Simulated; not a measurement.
**Question.** Each is relaxed and computed with r²SCAN in a plane-wave PAW code. Which is the only metal?
A. AlZnInO4, R3m (Pearson symbol hR7)
B. ZnS, NiAs type
C. InP, NiAs type
D. NaCl, NiAs type

**Answer.** C, InP, NiAs type. InP: metal; NaCl: gap 5.24 eV (direct); ZnS: gap 0.82 eV (indirect); AlZnInO4: gap 2.42 eV. Constructed cells (a structure type filled with these elements, in neither database checked): AlZnInO4, R3m (Pearson symbol hR7). Typed or built starts, not in the databases checked: InP, NiAs type; ZnS, NiAs type. Not the usual ambient phase: InP, NiAs type; NaCl, NiAs type; ZnS, NiAs type. All cells were relaxed under the symmetry of their starts (and spin orders); stability against distortions was not tested throughout. Scalar-relativistic: spin–orbit coupling is off unless named, which matters more the heavier the elements.

Potentials: the earlier of the program's two PAW sets. The files were generated under PBE; for other functionals the program regenerates the frozen cores, and for LDA and PBEsol the local potential too.
